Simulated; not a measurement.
# Calculated with an electronic-structure code: FeBrO, settings compared

Launch command:

```bash
dft run input.yaml --threads 1 --pin off --max-ram 2560MiB --backend cpu --events-out ev --progress --plain --runs-dir out
```

The input file (plane waves):

```yaml
crystal:
  lattice:
    - [3.65338937, 0.0, 0.0]
    - [0.0, 3.64329676, 0.0]
    - [0.0, 0.0, 7.74074429]
  atoms:
    - { symbol: Fe, position: [0.0, 0.5, 0.07], spin: 3.6 }
    - { symbol: Fe, position: [0.5, 0.0, 0.93], spin: 3.6 }
    - { symbol: O, position: [0.0, 0.0, 0.94], spin: 0.3 }
    - { symbol: O, position: [0.5, 0.5, 0.06], spin: 0.3 }
    - { symbol: Br, position: [0.0, 0.0, 0.3] }
    - { symbol: Br, position: [0.5, 0.5, 0.7] }
kpoints:
  mp_grid: { grid: [5, 5, 3], shift: [0, 0, 0] }
magnetization:
  spin_polarized: true
scf:
  occupations: { method: fermi_dirac }
hamiltonian:
  pseudopotentials: { kind: paw }
  xc: pbe
  hubbard:
    projectors: all-electron-ortho-atomic
    sites: [{ species: Fe, l: d, exx: { coeff: 0.2 } }]
basis:
  ecutwfc: 420
output:
  forces: true
  stress: true
  eigenvalues: true
  write_density: true
  write_potential: true
  elf: true
  volumetric_format: npy
relax:
  max_steps: 40
  cell: {}
```

Origin of the cell: a known structure type with other elements, at an estimated volume, so it need not be a known compound.

The smearing width isn't typed, so it takes its default of 0.1 eV.

Output of this run (shortened):

```
Fe: projections on atomic orbitals take those of the free atom [Ne] 3s2 3p6 3d6 4s2, of charge +0.00 (hamiltonian.pseudopotentials.projection_atoms); the dataset's partial waves leave at most […]
O: projections on atomic orbitals take those of the free atom [He] 2s2 2p4, of charge +0.00 (hamiltonian.pseudopotentials.projection_atoms); the dataset's partial waves leave at most 1.9e-8 o […]
Br: projections on atomic orbitals take those of the free atom [Ar 3d10] 4s2 4p5, of charge +0.00 (hamiltonian.pseudopotentials.projection_atoms); the dataset's partial waves leave at most 2. […]
Pseudopotentials: kind: paw
Pseudopotential: Fe, paw, valence charge 16, recommended cutoff 420 eV (normal), Fe.paw
Pseudopotential: O, paw, valence charge 6, recommended cutoff 420 eV (normal), O.paw
Pseudopotential: Br, paw, valence charge 7, recommended cutoff 420 eV (normal), Br.paw
Functional definition: PBE
  exchange = pbe_x(kappa = kappa, mu = beta*pi^2/3)
  correlation = pbe_c(beta = beta)
Crystal: 6 atoms, lattice volume = 103.032 Å³
Basis set: ecut = 420 eV, 2033 PW (Γ), exchange–correlation on 50×50×108 points (8 copies of the dense FFT grid, shifted against one another)
[… 12 lines left out …]
Initial density: superposition of atomic densities (chi_scale 0.1, normalization cell, long waves kept (reshape's long-wave potential 0.25 eV rms))
Starting moments: Σ|m| = 7.8 μB on 4 of 6 sites
Functional: x = pbe(κ = 0.804, μ = 0.219515), c = pbe(β = 0.066725)
SCF iter   1: F=—  HF=-15650.259751 eV  Δρ=1.40e-1  dr2=6.69e1  dr2_m=1.80e0  M=5.725 μB ∫|m|=5.832 μB  defer=18
SCF iter   2: F=—  HF=-15649.258522 eV  Δρ=1.13e-1  dr2=9.31e0  dr2_m=3.77e0  M=9.552 μB ∫|m|=9.554 μB  defer=67
SCF iter   3: F=—  HF=-15648.550827 eV  Δρ=7.05e-2  dr2=2.74e0  dr2_m=1.94e0  M=9.547 μB ∫|m|=9.549 μB  defer=78
SCF iter   4: F=—  HF=-15648.107072 eV  Δρ=9.74e-3  dr2=2.14e-1  dr2_m=2.55e-2  M=9.505 μB ∫|m|=9.509 μB  defer=72
SCF iter   5: F=—  HF=-15648.467297 eV  Δρ=5.19e-3  dr2=4.06e-2  dr2_m=1.26e-2  M=9.600 μB ∫|m|=9.604 μB  defer=72
[… 5 lines left out …]
SCF iter  11: F=—  HF=-15648.835454 eV  Δρ=3.03e-4  dr2=3.00e-4  dr2_m=2.22e-5  M=9.799 μB ∫|m|=9.807 μB  defer=71
SCF iter  12: F=—  HF=-15648.835440 eV  Δρ=6.92e-5  dr2=1.80e-5  dr2_m=5.92e-7  M=9.799 μB ∫|m|=9.807 μB  defer=71
SCF iter  13: F=—  HF=-15648.835445 eV  Δρ=6.75e-5  dr2=7.88e-6  dr2_m=4.82e-7  M=9.800 μB ∫|m|=9.807 μB  defer=71
SCF iter  14: F=—  HF=-15648.835444 eV  Δρ=1.01e-5  dr2=2.19e-7  dr2_m=9.93e-9  M=9.799 μB ∫|m|=9.807 μB  defer=71
SCF iter  15: F=-15648.835444 eV  HF=-15648.835444 eV  Δρ=2.29e-6  dr2=2.26e-8  dr2_m=3.69e-10  M=9.799 μB ∫|m|=9.807 μB
relax step   1: F+E_penalty+E_count = -15648.835444 eV  Δ(F+E_penalty+E_count) = +0.000e0 eV  max|allowed force component| = 1.713e0 eV/Å  Δτ_max = 0.0000 Å  P = +19.247 GPa  Ω = 103.032 Å³ […]
relax step   2: F+E_penalty+E_count = -15650.016225 eV  Δ(F+E_penalty+E_count) = -1.181e0 eV  max|allowed force component| = 1.893e0 eV/Å  Δτ_max = 0.1948 Å  P = +5.228 GPa  Ω = 109.742 Å³  e […]
relax step   3: F+E_penalty+E_count = -15650.460956 eV  Δ(F+E_penalty+E_count) = -4.447e-1 eV  max|allowed force component| = 1.135e0 eV/Å  Δτ_max = 0.0731 Å  P = -1.589 GPa  Ω = 117.373 Å³ […]
relax step   4: F+E_penalty+E_count = -15650.694296 eV  Δ(F+E_penalty+E_count) = -2.333e-1 eV  max|allowed force component| = 4.607e-1 eV/Å  Δτ_max = 0.0786 Å  P = -0.026 GPa  Ω = 114.559 Å³ […]
relax step   5: F+E_penalty+E_count = -15650.721932 eV  Δ(F+E_penalty+E_count) = -2.764e-2 eV  max|allowed force component| = 2.546e-1 eV/Å  Δτ_max = 0.0589 Å  P = +0.295 GPa  Ω = 114.900 Å³ […]
[… 9 lines left out …]
relax step  15: F+E_penalty+E_count = -15650.828117 eV  Δ(F+E_penalty+E_count) = +1.759e-4 eV  max|allowed force component| = 6.401e-3 eV/Å  Δτ_max = 0.0008 Å  P = -0.010 GPa  Ω = 124.774 Å³ […]
relax step  16: F+E_penalty+E_count = -15650.834948 eV  Δ(F+E_penalty+E_count) = -6.831e-3 eV  max|allowed force component| = 6.383e-3 eV/Å  Δτ_max = 0.0000 Å  P = -0.000 GPa  Ω = 124.774 Å³  stress off target by 6.43e-2 GPa […]
relax step  17: F+E_penalty+E_count = -15650.834294 eV  Δ(F+E_penalty+E_count) = +6.542e-4 eV  max|allowed force component| = 2.488e-3 eV/Å  Δτ_max = 0.0148 Å  P = +0.013 GPa  Ω = 125.538 Å³ […]
relax step  18: F+E_penalty+E_count = -15650.832948 eV  Δ(F+E_penalty+E_count) = +1.346e-3 eV  max|allowed force component| = 5.333e-3 eV/Å  Δτ_max = 0.0192 Å  P = +0.010 GPa  Ω = 126.582 Å³ […]
relax step  19: F+E_penalty+E_count = -15650.835716 eV  Δ(F+E_penalty+E_count) = -2.769e-3 eV  max|allowed force component| = 5.619e-3 eV/Å  Δτ_max = 0.0000 Å  P = +0.011 GPa  Ω = 126.582 Å³  stress off target by 4.07e-2 GPa […]
SCF 1 converged in 14 iterations: F = -15650.835716 eV  dr2 = 3.87e-8
a single-point calculation of the run's input, under the relaxation's own `scf.mixing.negative_modes` where the relaxation goes by `scf.lower_state_search: light` itself or types `scf.max_ite […]
SCF converged after 8 iterations
Magnetization: 9.9893 μB (33.9946 up, 24.0054 down)
Absolute magnetization: 9.9952 μB (∫|ρ↑−ρ↓|, with the PAW one-centre terms)
Spin contamination: 0.0114 ħ² per cell (⟨S²⟩ above its minimum at these occupations)
Per-site moments (μB) at R_I (Å): [(3.936845, 0.833123), (3.936845, 0.833123), (0.367430, 0.833123), (0.367430, 0.833123), (0.196375, 1.059020), (0.196375, 1.059020)]
Free energy (F): -15650.835716 eV
Harris-Foulkes:  -15650.835716 eV  (|F-HF|=1.82e-12)
Internal energy: -15650.829286 eV  (E = F + TS)
E sigma→0 (E₀):  -15650.832501 eV
Entropy (-TS):   -0.006430 eV (-1.072 meV/atom)
Fermi energy:    4.679275 eV
--- Per-component energies (eV) ---
  E_band       = -1029.492068
  E_kinetic    = 1278.922340
  E_local      = -13855.116821  (includes V_loc(G=0)·N_el)
  E_nonlocal   = 686.823726
  E_hartree    = 6119.531258
  E_xc         = -902.831850
  E_vxc        = -686.228621  (∫ρ·V_xc dr)
  E_hubbard    = 10.807778  (on-site DFT+U / exact-exchange correction)
  E_vhub       = -5.639415  (the Hubbard potential's part of the band-sum identity)
  E_paw        = -7541.539718  (= ΣΔE_a)
  E_vpaw       = -687.321315  (= ΣTr[D̂ρ^β])
  E_aug_tail   = 0.006172  (compensation charges beyond the density's cutoff)
  E_ewald      = -1447.432172
  E_smearing   = -0.006430  (= −TS)
  Σ components = -15650.835716   (vs F -15650.835716, Δ=0.00e0)
--- On-site exact exchange (per corrected site; eV) ---
  site 0 (l=d): alpha=0.2000 dc=exchange radial=all-electron (raw norm 1.0000)  F^k = [22.5469, 10.1296, 6.2484, 0.0000]  J_bar=1.1699  alpha(F0-J_bar)=4.2754
           E_x^HF=-69.805442  E_dc=-96.824887  alpha(E_x^HF-E_dc)=5.403889
  site 1 (l=d): alpha=0.2000 dc=exchange radial=all-electron (raw norm 1.0000)  F^k = [22.5469, 10.1296, 6.2484, 0.0000]  J_bar=1.1699  alpha(F0-J_bar)=4.2754
           E_x^HF=-69.805442  E_dc=-96.824887  alpha(E_x^HF-E_dc)=5.403889
--- Forces (eV/Å), atoms counted from 1 ---
  atom   1  Fe    -0.000000     0.000000    -0.005619
  atom   2  Fe     0.000000    -0.000000     0.005619
  atom   3  O     -0.000000     0.000000    -0.001446
  atom   4  O      0.000000    -0.000000     0.001446
  atom   5  Br    -0.000000     0.000000     0.002234
  atom   6  Br     0.000000    -0.000000    -0.002234
  max |Σ_I F_I| component: 1.30e-18 eV/Å
--- Stress (GPa, compression-positive) ---
       -0.005832       0.000000       0.000000
        0.000000      -0.002539       0.000000
        0.000000       0.000000       0.040734
  P = ⅓ Tr σ = 0.0108 GPa (0.108 kbar)
--- Relaxed structure (15 steps of the walk, 15 accepted, 4 SCFs on fresh bases) ---
  F+E_penalty+E_count = -15650.835716 eV   max|allowed force component| = 5.619e-3 eV/Å   (the final SCF, on the basis selected at the relaxed cell)
  cell:  # Å, volume = 126.5818 Å³
    - [3.891554, 0.0, 0.0]
    - [0.0, 3.450622, 3.334e-17]
    - [0.0, 7.085e-17, 9.426509]
  atoms:
    - { symbol: Fe, position: [0.0, 0.5, 0.093671] }
    - { symbol: Fe, position: [0.5, -2.791e-18, 0.906329] }
    - { symbol: O, position: [0.0, 2.802e-18, 0.963762] }
    - { symbol: O, position: [0.5, 0.5, 0.036238] }
    - { symbol: Br, position: [0.0, -5.478e-19, 0.295355] }
    - { symbol: Br, position: [0.5, 0.5, 0.704645] }
```

The same input was run again with these changes:

1. `scf.algorithm` default → direct_min
2. `accuracy` default → low

```json
{"run": "base", "end": "converged", "SCF iterations": "171", "volume (Å³/atom)": "21.10", "max force component (eV/Å)": "0.006", "moment (μB)": "9.99", "ΔE(σ→0) (meV/atom)": "0"}
{"run": "1", "end": "converged", "SCF iterations": "145", "volume (Å³/atom)": "21.10", "max force component (eV/Å)": "0.005", "moment (μB)": "9.99", "ΔE(σ→0) (meV/atom)": "0.00"}
{"run": "2", "end": "converged", "SCF iterations": "171", "volume (Å³/atom)": "21.10", "max force component (eV/Å)": "0.006", "moment (μB)": "9.99", "ΔE(σ→0) (meV/atom)": "0.00"}
```

Energies are compared only where functional, datasets, charge and starting cell are the same.

Caveats of the base run: no dispersion correction, so spacings can come out too large where layers or molecules are weakly bound; one start, so the magnetic state may not be the lowest; the end state was compared with a single point and may differ; the relaxation held the start's symmetry, so the end may be a saddle point.

The base run took 7 min on 1 thread of Intel(R) Xeon(R) Platinum 8175M CPU @ 2.50GHz (Skylake/Cascade Lake), on a shared host, peak memory 0.61 GiB, from the program's own first density.
